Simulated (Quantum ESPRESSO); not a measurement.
Field gradients of NaBH4 from a PBE PAW density (pw.x of a modified build of Quantum ESPRESSO, JTH datasets) with the all-electron reconstruction of Petrilli and co-workers. The input of pw.x:

```
&CONTROL
  calculation = 'scf'
  prefix = 'x'
  pseudo_dir = './pseudo'
  outdir = './out'
  tprnfor = .true.
/
&SYSTEM
  ibrav = 0
  nat = 12
  ntyp = 3
  ecutwfc = 60
  ecutrho = 240
  occupations = 'fixed'
  nbnd = 20
/
&ELECTRONS
  conv_thr = 1e-11
/
ATOMIC_SPECIES
Na 22.990 Na.GGA_PBE-JTH.UPF
B 10.810 B.GGA_PBE-JTH.UPF
H 1.008 H.GGA_PBE-JTH.UPF
CELL_PARAMETERS angstrom
    4.319120000000     0.000000000000     0.000000000000
    0.000000000000     4.319120000000     0.000000000000
    0.000000000000     0.000000000000     5.756940000000
ATOMIC_POSITIONS crystal
Na     0.500000000000     0.500000000000     0.500000000000
Na     0.000000000000     0.000000000000     0.000000000000
B      0.500000000000     0.500000000000     0.000000000000
B      0.000000000000     0.000000000000     0.500000000000
H      0.269510000000     0.519000000000     0.878400000000
H      0.519000000000     0.730490000000     0.121600000000
H      0.730490000000     0.481000000000     0.878400000000
H      0.481000000000     0.269510000000     0.121600000000
H      0.769510000000     0.981000000000     0.621600000000
H      0.019000000000     0.769510000000     0.378400000000
H      0.230490000000     0.019000000000     0.621600000000
H      0.981000000000     0.230490000000     0.378400000000
K_POINTS automatic
5 5 4 0 0 0
```
The geometry is a computed Materials Project entry, not a measured one. It is NaBH4 in P-42₁c; whether this form has been observed was not checked. Stability against distortions was not tested.

Vzz is the sum of three terms, each taken along its main axis: the smooth valence density, the ions (nucleus and frozen core) with the augmentation charges of all other spheres, and the all-electron minus smooth density in the atom's own sphere. The split hangs on the datasets.  Cores are frozen. Against all-electron runs on small test molecules, this scheme's |Vzz| missed by −3 to +1 % on H. Na had no test against all-electron runs.

| site | smooth valence density | ions and other spheres | own sphere | Vzz (a.u.) |
|---|---|---|---|---|
| Na (atoms 1, 2) | -0.027 | 0.024 | … | … |
| H (atoms 5, 6, 7, 8, 9, 10, …) | -0.263 | 0.445 | … | … |

Problem. Complete the blanks.

Solution. 
- Na (atoms 1, 2), own sphere: -0.048
- Na (atoms 1, 2), Vzz (a.u.): -0.052
- H (atoms 5, 6, 7, 8, 9, 10, …), own sphere: -0.001
- H (atoms 5, 6, 7, 8, 9, 10, …), Vzz (a.u.): 0.182
